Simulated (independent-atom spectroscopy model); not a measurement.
## NaFe₂Si₄O₁₂: X-ray fluorescence

Material: NaFe₂Si₄O₁₂, density 3.31 g/cm³ (from a DFT-relaxed cell). Calculated with the Sherman equation for a thick sample under monochromatic light: primary fluorescence only, ideal detector. Only a fixed set of main lines is modelled (Kα, Kβ; from Sc Lℓ, Lη, Lα, Lβ1-4,6,15, Lγ1-3; from Gd Mα and Mβ, which are rough), and Siegbahn partners within 80 eV are merged at their weighted mean. Lines under 1 keV or 0.3 % are left out.

Input settings:

```yaml
task: "xrf"
elements: ["Na", "Fe", "Si", "O"]
counts: [1, 2, 4, 12]
density: 3.31   # g/cm^3
photon_energy: 17.479   # keV
incidence_angle: 90   # deg
take_off_angle: 30   # deg
```

Conditions: 17.479 keV photons, incidence 90°, take-off 30° from the surface.

```
energy (keV)  assignment  relative intensity  depth (μm)
       6.400    Fe Kα1,2               100.0          22
       7.058    Fe Kβ1,3                17.3          28
```

The depth is the 1/e sampling depth of each line in this geometry.

No peak is listed for Na, Si, O: its lines are not excited, lie outside the range or fall under the cut.
